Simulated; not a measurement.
Si:
```cif
data_Si8
_chemical_formula_sum 'Si8'
_space_group_name_H-M_alt 'P63/mmc'
_space_group_IT_number 194
_space_group_name_Hall '-P 6c 2c'
_cell_length_a 3.83340
_cell_length_b 3.83340
_cell_length_c 12.58933
_cell_angle_alpha 90.000
_cell_angle_beta 90.000
_cell_angle_gamma 120.000
loop_
_atom_site_label
_atom_site_type_symbol
_atom_site_symmetry_multiplicity
_atom_site_Wyckoff_symbol
_atom_site_fract_x
_atom_site_fract_y
_atom_site_fract_z
_atom_site_occupancy
Si1 Si 4 f 0.33333 0.66667 0.15590 1
Si2 Si 4 e 0.00000 0.00000 0.09326 1
```

Relaxed with PBEsol.

**Question.** Decompose the optical modes at the zone centre into irreducible representations, and say which are infrared and Raman allowed.

**Answer.** Point group 6/mmm: Γ_opt = 2A1g + A2u + 2B1g + 2B2u + 2E1g + E1u + 2E2g + 2E2u. Infrared: A2u, E1u. Raman: A1g, E1g, E2g.

**Question.** Assign frequencies (DFPT, DFT-PBEsol with PAW potentials).

**Answer.** E2u 84, E2g 92, E1g 98, B1g 228, B2u 232, A2u 367, A1g 410, B2u 472, B1g 482, E1u 488, E2u 492, E2g 493, A1g 506, E1g 506 cm⁻¹.

Subscripts of B labels follow the axes of the standard setting.

Space group P6_3/mmc. The start of the workflow was typed in or built on a structure type; the Crystallography Open Database copy checked does not list it. It is not the phase usual at ambient conditions (space group No. 227). The cell was relaxed with PBEsol under the symmetry of its start; phonons on a q-mesh show no instability.

Potentials: the later of the program's two PAW sets.
